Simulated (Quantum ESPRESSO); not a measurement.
Band energies of GeSi at -2 % isotropic strain

```xyz
4
Lattice="3.8243 0.0000 0.0000 -1.9122 3.3120 0.0000 0.0000 0.0000 6.3054" Properties=species:S:1:pos:R:3 pbc="T T T"
Si     1.9122     1.1040     5.5149
Si     0.0000     2.2080     2.3622
Ge     1.9122     1.1040     3.1550
Ge     0.0000     2.2080     0.0023
```

PBE (stringent potentials; Quantum ESPRESSO, PseudoDojo norm-conserving, 124 Ry, scalar-relativistic); path ΓMKΓALHA,LM,KH; energies in eV from the valence-band maximum.

```
k (1/Å)  point  band 22  band 23  band 24  band 25  band 26  band 27  band 28  band 29
-------  -----  -------  -------  -------  -------  -------  -------  -------  -------
0.00         Γ    -1.70    -1.70    -0.33     0.00     0.00     0.62     2.02     2.02
0.53              -5.04    -4.08    -2.86    -1.79    -1.11     0.83     2.64     3.19
0.95         M    -6.58    -5.06    -3.39    -3.24    -1.62     0.33     2.16     3.26
1.06              -6.58    -5.04    -3.63    -3.25    -1.90     0.72     2.43     2.68
1.50         K    -7.23    -5.58    -3.89    -3.89    -3.62     0.88     5.11     5.11
1.61              -6.78    -5.48    -4.25    -3.53    -3.50     0.98     4.70     4.91
2.15              -4.45    -3.23    -3.04    -1.25    -1.24     2.05     2.34     2.81
2.59         Γ    -1.70    -1.70    -0.33     0.00     0.00     0.62     2.02     2.02
2.72              -1.65    -1.65    -1.00    -0.11    -0.11     0.67     2.13     2.13
3.09         A    -4.69    -1.04    -1.04    -1.04    -1.04     1.44     1.44     3.11
3.30              -4.71    -2.08    -2.08    -1.34    -1.34     2.07     2.07     3.22
3.83              -7.16    -2.92    -2.92    -2.55    -2.55     0.84     0.84     2.25
4.04         L    -7.87    -2.73    -2.73    -2.69    -2.69     0.72     0.72     1.76
4.37              -7.89    -4.31    -4.31    -2.34    -2.34     1.40     1.40     3.66
4.59         H    -8.02    -4.83    -4.83    -2.23    -2.23     1.46     1.46     3.77
4.86              -7.33    -4.22    -4.22    -2.51    -2.51     1.74     1.74     4.22
5.32              -4.96    -2.87    -2.87    -1.99    -1.99     2.72     2.72     2.82
5.68         A    -4.69    -1.04    -1.04    -1.04    -1.04     1.44     1.44     3.11
5.68         L    -7.87    -2.73    -2.73    -2.69    -2.69     0.72     0.72     1.76
6.18         M    -6.58    -5.06    -3.39    -3.24    -1.62     0.33     2.16     3.26
6.18         K    -7.23    -5.58    -3.89    -3.89    -3.62     0.88     5.11     5.11
6.68         H    -8.02    -4.83    -4.83    -2.23    -2.23     1.46     1.46     3.77
```

The PBE gap is indirect, 0.33 eV, from Γ to M; the smallest direct gap is 0.62 eV.

Spin-orbit splittings are left out.

Geometry strained from the cell relaxed with PBEsol, atoms relaxed again.

The structure is a Materials Project entry; no match was found in the copy of COD used, and its stability was not checked.
